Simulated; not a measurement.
TaW (rock salt), relaxed and computed with several functionals (plane waves, PAW).

| functional | a (Å) | ΔH_f (eV/atom) | B₀ by P(V) fit (GPa) |
|---|---|---|---|
| r²SCAN | ___ | ___ | ___ |
| PBEsol | 5.313 | 1.23 | 193 |
| PBE | 5.375 | 1.18 | 179 |

### Question
What belongs in the gaps?

### Answer

- r²SCAN, a (Å): 5.344
- r²SCAN, ΔH_f (eV/atom): 1.26
- r²SCAN, B₀ by P(V) fit (GPa): 188

Typed or built starts, not in the databases checked: TaW, rock salt. Unstable at this level: TaW, rock salt with r²SCAN; TaW, rock salt with PBEsol. All cells were relaxed under the symmetry of their starts (and spin orders); stability against distortions was not tested throughout. Rows with no word on spin ran without spin polarisation. Spin–orbit coupling is left out wherever it is not named.

Potentials: the earlier of the program's two PAW sets. The files were generated under PBE; for other functionals the program regenerates the frozen cores, and for LDA and PBEsol the local potential too.

The program is a plane-wave DFT code.

Formation energies count from the lowest solids of the elements computed at the same level, not from gases.
